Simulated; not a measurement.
### Question
Each is relaxed and computed with DFT-PBEsol with PAW potentials. Which is the only metal?
A. AlCuGeSe4, I-4 (Al on 2c, Cu on 2a, Ge on 2b, Se on 8g)
B. SrMg2FeH8, P-3m1 (Pearson symbol hP12)
C. FeGe, P2_13 (Ge on 4a, Fe on 4a)
D. BiIrS, P2_13 (Bi on 4a, Ir on 4a, S on 4a)

### Answer
C, FeGe, P2_13 (Ge on 4a, Fe on 4a). FeGe: metal; SrMg2FeH8: gap 1.62 eV (indirect); BiIrS: gap 0.68 eV (indirect); AlCuGeSe4: gap 0.95 eV. Spin orders computed, not proven ground states: FeGe, P2_13 (Ge on 4a, Fe on 4a) ferromagnetic. Standing as an ambient phase not checked: SrMg2FeH8, P-3m1 (Pearson symbol hP12); BiIrS, P2_13 (Bi on 4a, Ir on 4a, S on 4a); AlCuGeSe4, I-4 (Al on 2c, Cu on 2a, Ge on 2b, Se on 8g). All cells were relaxed under the symmetry of their starts (and spin orders); stability against distortions was not tested throughout. Rows with no word on spin ran without spin polarisation. Scalar-relativistic: spin–orbit coupling is off unless named, which matters more the heavier the elements.

Potentials: the later of the program's two PAW sets.
